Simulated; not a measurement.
A starting guess for MoW:

```yaml
crystal:
  lattice:
    - [1.60292, -4.87399, 0.00000]
    - [1.60292, 4.87399, 0.00000]
    - [0.00000, 0.00000, 4.02299]
  atoms:
    - { symbol: W, position: [0.63900, 0.36100, 0.25000] }
    - { symbol: Mo, position: [0.91800, 0.08200, 0.25000] }
    - { symbol: W, position: [0.36100, 0.63900, 0.75000] }
    - { symbol: Mo, position: [0.08200, 0.91800, 0.75000] }
```

Task: What pressure and largest force component does plane-wave PAW r²SCAN find here?

Result: 19.3 GPa and 2.96 eV/Å.

Task: Cell and atoms are relaxed under the start's symmetry. What changes?

Result: The volume grows by 2.3 % and the energy changes by -477 meV/atom; space group Cmcm. Structure at the end of this first relaxation, on a coarse k-mesh:
```yaml
crystal:
  lattice:
    - [1.29445, -5.28502, 0.00000]
    - [1.29445, 5.28502, 0.00000]
    - [0.00000, 0.00000, 4.69970]
  atoms:
    - { symbol: W, position: [0.67895, 0.32105, 0.25000] }
    - { symbol: Mo, position: [0.93069, 0.06931, 0.25000] }
    - { symbol: W, position: [0.32105, 0.67895, 0.75000] }
    - { symbol: Mo, position: [0.06931, 0.93069, 0.75000] }
```

The start of the workflow was typed in or built on a structure type; neither database checked (COD, Materials Project) lists it. It is a hypothetical cell, not the known form of Mo–W alloys, which are bcc solid solutions. Symmetry was held in the r²SCAN relaxation; whether a distortion lowers the energy is not shown. No spin polarisation was allowed. Its formation energy is positive at this level, so the cell is unstable against separation into the elements. Spin–orbit coupling is left out wherever it is not named.

Potentials: the later of the program's two PAW sets.
